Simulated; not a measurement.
A starting guess for AlGaAs2:

```xyz
4
Lattice="4.0001 0.0000 0.0000 0.0000 4.0001 0.0000 0.0000 0.0000 5.6570" Properties=species:S:1:pos:R:3 pbc="T T T"
Ga     0.0000     0.0000     0.0000
As     2.0000     0.0000     1.4123
Al     2.0000     2.0000     2.8285
As     0.0000     2.0000     4.2447
```

Question: What pressure and largest force component does DFT-r²SCAN with PAW potentials find here?

Answer: 0.6 GPa and 0.07 eV/Å.

Question: Cell and atoms are relaxed under the start's symmetry. What changes?

Answer: The volume grows by 0.7 % and the energy changes by 0 meV/atom; space group P-4m2. Structure at the end of this first relaxation, on a coarse k-mesh:
```xyz
4
Lattice="4.0140 0.0000 0.0000 0.0000 4.0140 0.0000 0.0000 0.0000 5.6591" Properties=species:S:1:pos:R:3 pbc="T T T"
Ga     0.0000     0.0000     0.0000
As     2.0070     0.0000     1.4191
Al     2.0070     2.0070     2.8295
As     0.0000     2.0070     4.2400
```

The start of the workflow was typed in or built on a structure type; neither database checked (COD, Materials Project) lists it. Whether it is the stable phase at ambient conditions was not checked. The r²SCAN relaxation kept the symmetry of its start; its stability against distortions is not shown here.

Potentials: the earlier of the program's two PAW sets. The files were generated under PBE; for other functionals the program regenerates the frozen cores, and for LDA and PBEsol the local potential too.
